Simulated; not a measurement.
**Si2W: C on the Si sites**

Level of theory: DFT r2SCAN, scalar-relativistic, plane waves, PAW. Settings: 500 eV cutoff, 10×10×8 k-mesh, Gaussian smearing of 0.10 eV, no spin polarisation.

Starting point, cell and atoms relaxed:

```yaml
crystal:
  lattice:
    - [-1.60565, -1.60565, -3.90231]
    - [-1.60565, -1.60565, 3.90231]
    - [-3.21129, 3.21129, 0.00000]
  atoms:
    - { symbol: Si, position: [0.16518, 0.83482, 0.50000] }
    - { symbol: Si, position: [0.66518, 0.33482, 0.00000] }
    - { symbol: Si, position: [0.83482, 0.16518, 0.50000] }
    - { symbol: Si, position: [0.33482, 0.66518, 0.00000] }
    - { symbol: W, position: [0.50000, 0.50000, 0.50000] }
    - { symbol: W, position: [0.00000, 0.00000, 0.00000] }
```

C takes some of the 4 Si sites (atoms counted from 1 in the order above); cell and atoms are relaxed within the symmetry of each ordered start. The mixing energy is per mixed site over the two end members in this structure and cell, which needn't be the stable phases, so a gain doesn't show that the mixture is stable. These are small ordered cells, not random alloys.

Spin–orbit coupling is left out, which can shift energies with elements as heavy as these.

| x(C) | sites with C | ΔH_mix (meV/site) | V (Å³/atom) | excess V (%) | space group |
| --- | --- | --- | --- | --- | --- |
| 0.000 | none | 0.0 | 13.41 | 0.00 | I4/mmm (139) |
| 0.250 | 3 | 283.5 | 13.01 | 5.27 | Amm2 (38) |
| 0.500 | 2 3 | 557.8 | 11.45 | 1.26 | Cmcm (63) |
| 1.000 | all | 0.0 | 9.20 | 0.00 | I4/mmm (139) |

Cost: 4 runs of about 23 core-minutes in all, on Arm Neoverse V1 (shared hosts).